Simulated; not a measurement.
The relaxed structure here is a generated cell of Si2W: the first start was made by placing the elements on the sites of a structure type, and the end was not matched to a known phase here, so it may be hypothetical. Known forms of Si2W include space group No. 139.

One stationary structure of Si2W. Calculation: PBE (plane waves to 420 eV, PAW, scalar-relativistic).

```xyz
12
Lattice="10.9123 0.0000 0.0000 0.0000 3.3790 0.0000 0.0000 0.0000 4.8645" Properties=species:S:1:pos:R:3 pbc="T T T"
W      8.8156     0.8448     2.3567
W      7.5528     2.5343     4.7889
W      2.0967     2.5343     2.5077
W      3.3594     0.8448     0.0755
Si     4.0676     0.8448     2.4950
Si     5.0674     2.5343     0.8411
Si    10.5236     2.5343     1.5911
Si     9.5238     0.8448     4.8017
Si     6.8446     2.5343     2.3694
Si     5.8448     0.8448     4.0234
Si     0.3887     0.8448     3.2733
Si     1.3885     2.5343     0.0628
```

### Question
Find the space group and the Wyckoff positions (tolerance 0.01 Å).

### Answer
Space group Pnma (No. 62); a = 10.912 Å, b = 3.379 Å, c = 4.864 Å, α = β = γ = 90.00°

| atom | site | symmetry | x | y | z |
|---|---|---|---|---|---|
| W | 4c | .m. | 0.3079 | 0.2500 | 0.0155 |
| Si | 4c | .m. | 0.1272 | 0.7500 | 0.0129 |
| Si | 4c | .m. | 0.0356 | 0.2500 | 0.6729 |

### Question
Give the shortest distances between elements (the closest pairs, up to four, under 3.6 Å).

### Answer
Si–Si 2.34 Å; Si–W 2.52 Å; W–W 3.22 Å.

| Quantity | Value |
|---|---|
| Volume per atom | 14.95 Å³ |
| Band gap | no gap (metallic) |
| Density of states at the Fermi level | about 0.46 states/eV/atom (0.05 eV Fermi–Dirac broadening, 5×14×10 k-mesh) |

No spin polarisation in the result.

The run could not lose the symmetry of its start, so the end can be a saddle point.

It was reached from a disturbed copy of a P6₃/mmc (No. 194) cell, against which it lies -0.30 eV/atom.
